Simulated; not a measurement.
**AlB2-type AcZn₂**

Level of theory: DFT, PBEsol, scalar-relativistic, no spin polarisation; plane waves to 600 eV with PAW datasets, Γ-centred 8×8×8 mesh, 0.05 eV Gaussian smearing; PAW files: the program's generated set soft_2.

```
Ac Zn
1.0
     4.31741    0.00000    0.00000
    -2.15871    3.73899    0.00000
     0.00000    0.00000    4.58224
Ac Zn
1 2
Cartesian
  0.0000 0.0000 0.0000
  0.0000 2.4927 2.2911
  2.1587 1.2463 2.2911
```

The cell came from substitution into a structure type; no database entry of this phase was matched, which doesn't show that none exists.

The cell above was scaled in volume, and shape and atoms were relaxed at each volume within its symmetry. Energies are counted from the cell above.

Cell and atoms are those of this level's equilibrium.

```csv
V (Å³/atom),ΔE (meV/atom),P from the stress (GPa)
23.670,7.24,2.41
24.164,1.77,1.17
24.657,0.00,0.00
25.150,1.65,-1.06
25.643,6.34,-2.01
```

Question: Do the energies and the pressures agree? Compare −ΔE/ΔV between neighbouring points (1 meV/Å³ = 0.1602 GPa) with the mean of their pressures.

Answer: 
```json
{"interval (Å³/atom)": "23.67 to 24.16", "−ΔE/ΔV (GPa)": "1.8", "mean P (GPa)": "1.8"}
{"interval (Å³/atom)": "24.16 to 24.66", "−ΔE/ΔV (GPa)": "0.6", "mean P (GPa)": "0.6"}
{"interval (Å³/atom)": "24.66 to 25.15", "−ΔE/ΔV (GPa)": "-0.5", "mean P (GPa)": "-0.5"}
{"interval (Å³/atom)": "25.15 to 25.64", "−ΔE/ΔV (GPa)": "-1.5", "mean P (GPa)": "-1.5"}
```
They differ by 0.02 GPa at most.

Question: What do the two routes give for V0, B0 and B0′?

Answer: A third-order Birch–Murnaghan fit of the energies: V0 = 24.66 Å³/atom, B0 = 55 GPa, B0′ = 3.8. A polynomial of P in ln V, with B = −dP/d ln V at P = 0: V0 = 24.66 Å³/atom, B0 = 56 GPa, B0′ = 3.6.

B0·V0 = 54.9 GPa × 24.66 Å³ = 8.44 eV/atom sets the scale: near the minimum ΔE ≈ ½ B0 V0 x², with x = V/V0 − 1, and a pressure of 0.5 GPa squeezes the volume by about 1 %. At the ends of the curve: x = −4.0 % predicts 6.8 meV/atom and the run gives 7.2; x = +4.0 % predicts 6.7 meV/atom and the run gives 6.3. The lopsidedness is anharmonic: atoms resist being pushed together more than being pulled apart.

These numbers lack spin–orbit coupling. The run is a metal.

Wall times with 3 atoms in the input, where recorded: PBEsol fixed-volume relaxation (4 runs), 18 to 29 s each; PBEsol single point, 29 s. They ran on 4 threads (processor not recorded). The times give a sense of scale, and aren't a controlled comparison. The program was a development build.
